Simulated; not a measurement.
Input:

Be2C:
```cif
data_CBe2
_chemical_formula_sum 'Be2 C1'
_space_group_name_H-M_alt 'P 1'
_space_group_IT_number 1
_cell_length_a 3.04761
_cell_length_b 3.04761
_cell_length_c 3.04761
_cell_angle_alpha 60.000
_cell_angle_beta 60.000
_cell_angle_gamma 60.000
loop_
_space_group_symop_operation_xyz
  'x, y, z'
loop_
_atom_site_label
_atom_site_type_symbol
_atom_site_fract_x
_atom_site_fract_y
_atom_site_fract_z
_atom_site_occupancy
Be1 Be 0.75000 0.75000 0.75000 1
Be2 Be 0.25000 0.25000 0.25000 1
C1 C 0.00000 0.00000 0.00000 1
```

This is the PBEsol-relaxed structure.

Problem. All from PBEsol (plane waves, PAW), unless another level is named. Predict the hole effective mass, band 3 of 3 at the edge.

Solution. 0.26 along [100], 0.17 along [110], 0.14 along [111] (mₑ).

Problem. Next, the HSE06 gap on the PBEsol cell?

Solution. 1.92 eV.

Problem. What about the band gap?

Solution. 1.08 eV (indirect).

Problem. Predict the electron effective mass.

Solution. 0.23, 0.23, 0.70 mₑ (principal values).

Problem. Next, the valence-band maximum?

Solution. at Γ.

Space group Fm-3m (fluorite or antifluorite type). Symmetry was held in the PBEsol relaxation.

Potentials: the earlier of the program's two PAW sets. The files were generated under PBE; for other functionals the program regenerates the frozen cores, and for LDA and PBEsol the local potential too.
